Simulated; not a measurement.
ScRu2 and its competing phases

All numbers below come from DFT PBE, scalar-relativistic, plane waves, PAW. All cells share a 420 eV cutoff and Γ-centred k meshes spaced at most about 0.3 Å⁻¹ (about 0.25 or finer for metals, 2π included). No spin polarisation.

The zero of energy is the elements' standard structures at the same level; no fitted shifts are applied.

Temperature and zero-point effects are left out.

The competitors are the elements and 5 reference phases of this chemical system (from databases or known types: Sc11Ru4, Sc5Ru3, ScRu, ScRu2, ScRu3), relaxed at the same level; other known phases may be missing.

The candidate was reached from: AgB2 type (P6/mmm).

```yaml
crystal:
  lattice:
    - [4.40358, 0.00000, 0.00000]
    - [-2.20179, 3.81361, 0.00000]
    - [0.00000, 0.00000, 2.89629]
  atoms:
    - { symbol: Sc, position: [0.00000, 0.00000, 0.00000] }
    - { symbol: Ru, position: [0.33333, 0.66667, 0.50000] }
    - { symbol: Ru, position: [0.66667, 0.33333, 0.50000] }
```

Q: Is it stable, and against what?

A: Not the lowest form: another structure of the same formula lies lower. Its formation energy is -0.088 eV/atom. The lowest competing phase at this composition is this:

| phase | space group | source | share of atoms | ΔE_f (eV/atom) |
| --- | --- | --- | --- | --- |
| ScRu2 | P6_3/mmc (No. 194) | Materials Project | 1.0000 | -0.374 |

The candidate lies 0.29 eV/atom above this phase. The candidate matches no cell in the subsets of the Crystallography Open Database and the Materials Project at hand. The margin is far too high for a likely synthesis.
